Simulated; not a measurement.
As:
```
As
1.0
    1.87999     1.08541     3.32889
   -1.87999     1.08541     3.32889
    0.00000    -2.17083     3.32889
As
2
Direct
  0.23054   0.23054   0.23054
  0.76946   0.76946   0.76946
```

Relaxed with LDA. Special points in fractions of this cell's reciprocal vectors: Γ (0.000, 0.000, 0.000); T (0.500, 0.500, 0.500); H2 (0.762, 0.238, 0.500); H0 (0.500, -0.238, 0.238); L (0.500, 0.000, 0.000); S0 (0.369, -0.369, 0.000); S2 (0.631, 0.000, 0.369); F (0.500, 0.000, 0.500).

### Question
List the band energies nearest the Fermi level at these points for plane-wave PAW LDA.

### Answer
In eV from the Fermi level; about four levels below and three above (degenerate sets whole), none deeper than 8.9 eV; points with the same levels are listed once.

```
k                     below           above
--  -----------------------  --------------
Γ   -5.60 -2.44 -2.15 -2.15  2.12 3.13 3.13
T         -1.78 -1.78 -0.72  0.28 0.28 1.52
H2        -6.16 -5.89 -1.07  0.96 5.46 5.56
L   -2.63 -2.43 -0.38 -0.33  0.20 0.81 9.46
S0        -6.52 -3.81 -3.63  3.31 3.70 5.10
F         -6.52 -4.49 -4.42  1.51 5.77 6.75
```

Space group R-3m (A7 (α-As type)). Symmetry was held in the LDA relaxation. Scalar-relativistic: spin–orbit coupling is off unless named, which matters more the heavier the elements.

Potentials: the earlier of the program's two PAW sets. The files were generated under PBE; for other functionals the program regenerates the frozen cores, and for LDA and PBEsol the local potential too.
